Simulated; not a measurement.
## A decomposition energy, worked out: BeCdTe4

These are results of an electronic-structure code, DFT PBE, scalar-relativistic, plane waves, PAW, not measurements. Settings: cutoff 420 eV, Γ-centred meshes spaced at most about 0.3 Å⁻¹, and about 0.25 Å⁻¹ or finer for metals (2π included), Gaussian smearing. No spin polarisation.

Formation energies are uncorrected and refer to the elements' standard structures at the same level.

These are static total energies at zero pressure. These runs have no spin–orbit coupling, which can matter for Te. The reference form of Te is held partly by dispersion forces, which this level lacks.

A trial structure of BeCdTe4 (reached from: EuAlAg4 type (P-6m2); relaxed: space group P-6m2 (No. 187), a = 7.757 Å, c = 3.659 Å) has a formation energy of 0.287 eV/atom. At its composition the lowest mixture among the elements and 3 reference phases computed alike (others may be missing) consists of these:

```
       phase   source  ΔE_f (eV/atom)
  Te (solid)  element           0.000
BeTe (F-43m)      COD          -0.361
CdTe (F-43m)      COD          -0.464
```

Q: Write the balanced decomposition and find its energy per atom, per formula unit and per mole of formula units.

A: Balancing Be, Cd and Te gives BeCdTe4 → 2 Te + BeTe + CdTe. The left side holds 6 atoms, and the products take 2/6 (Te), 2/6 (BeTe) and 2/6 (CdTe) of them. The mixture therefore lies at 2/6 × (0.000) + 2/6 × (-0.361) + 2/6 × (-0.464) = -0.275 eV/atom. The reaction energy is -0.275 − (0.287) = -0.562 eV/atom. Times 6 atoms that is -3.372 eV per BeCdTe4, and times 96.485 it is -325 kJ per mole of BeCdTe4. Decomposition is downhill, so the trial structure is unstable against this mixture.
